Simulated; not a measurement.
The relaxed structure here is a generated cell of HfIr3: the first start was made by a random draw of sites in a space group, and the end was not matched to a known phase here, so treat it as hypothetical: it is a very open framework, far less dense than a close-packed intermetallic.

A relaxed structure of HfIr3. These are PBEsol (plane waves to 420 eV, PAW, scalar-relativistic) values and carry that method's errors.

```
CELL_PARAMETERS angstrom
      8.64680     0.00000     0.00000
     -4.32340     7.48835     0.00000
      0.00000     0.00000     4.60939
ATOMIC_POSITIONS crystal
  Hf 0.33333 0.66667 0.00000
  Hf 0.66667 0.33333 0.00000
  Ir 0.50000 0.00000 0.00000
  Ir 0.00000 0.50000 0.00000
  Ir 0.50000 0.50000 0.00000
  Ir 0.50000 0.00000 0.50000
  Ir 0.00000 0.50000 0.50000
  Ir 0.50000 0.50000 0.50000
```

Q: Find the space group and the Wyckoff positions (tolerance 0.01 Å).

A: Space group P6/mmm (No. 191); a = b = 8.6468 Å, c = 4.6094 Å, α = β = 90.00°, γ = 120.00°

| atom | site | symmetry | x | y | z |
|---|---|---|---|---|---|
| Hf | 2c | -6m2 | 0.3333 | 0.6667 | 0.0000 |
| Ir | 3f | mmm | 0.0000 | 0.5000 | 0.0000 |
| Ir | 3g | mmm | 0.5000 | 0.5000 | 0.5000 |

Q: Give the shortest distances between elements (the closest pairs, up to four, under 3.6 Å).

A: Ir–Ir 2.30 Å; Hf–Ir 2.50 Å.

```yaml
volume_per_atom: 37.31 Å³
density: 8.40 g/cm³
band_gap: no gap (metallic)
Density of states at the Fermi level: about 1.0 states/eV/atom (0.05 eV Fermi–Dirac broadening, 6×6×10 k-mesh)
```

The run was made without spin polarisation, so magnetism was not tested.

The run could not lose the symmetry of its start: the end is stationary, and may be a saddle point rather than a minimum.

All atoms sit on sites fixed by symmetry, so only the cell could relax.
